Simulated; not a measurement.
## Al2Cu3 and its competing phases

All numbers below come from DFT PBE, scalar-relativistic, plane waves, PAW. Settings: cutoff 420 eV, Γ-centred meshes spaced at most about 0.3 Å⁻¹, and about 0.25 Å⁻¹ or finer for metals (2π included), Gaussian smearing. No spin polarisation.

Formation energies are uncorrected and refer to the elements' standard structures at the same level.

All energies are static (0 K, no zero-point motion).

The competitors are the elements and 6 reference phases of this chemical system (from databases or known types: Al2Cu, Al3Cu, Al3Cu2, Al4Cu9, AlCu, AlCu3), relaxed at the same level; other known phases may be missing.

The candidate was reached from: Al and Cu ordered on hcp sites.

```
Al Cu
1.0
     2.69808    0.00000    0.00000
    -1.34904    2.33661    0.00000
     0.00000    0.00000   21.71667
Al Cu
4 6
Direct
  0.33333 0.66667 0.05737
  0.33333 0.66667 0.82991
  0.66667 0.33333 0.17009
  0.66667 0.33333 0.94263
  0.33333 0.66667 0.26573
  0.33333 0.66667 0.45331
  0.33333 0.66667 0.63999
  0.66667 0.33333 0.36001
  0.66667 0.33333 0.54669
  0.66667 0.33333 0.73426
```

Problem. Where does it stand against these competitors?

Solution. Not stable. Its formation energy is 0.029 eV/atom. The lowest competing mixture at this composition is this:

```tsv
phase	space group	source	share of atoms	ΔE_f (eV/atom)
AlCu	P-1 (No. 2)	Materials Project	0.4800	-0.220
Al4Cu9	P-43m (No. 215)	Materials Project	0.5200	-0.217
```

The mixture lies at -0.218 eV/atom, and the candidate lies 0.25 eV/atom above it. The candidate matches no cell in the subsets of the Crystallography Open Database and the Materials Project at hand. The margin is far too high for a likely synthesis.
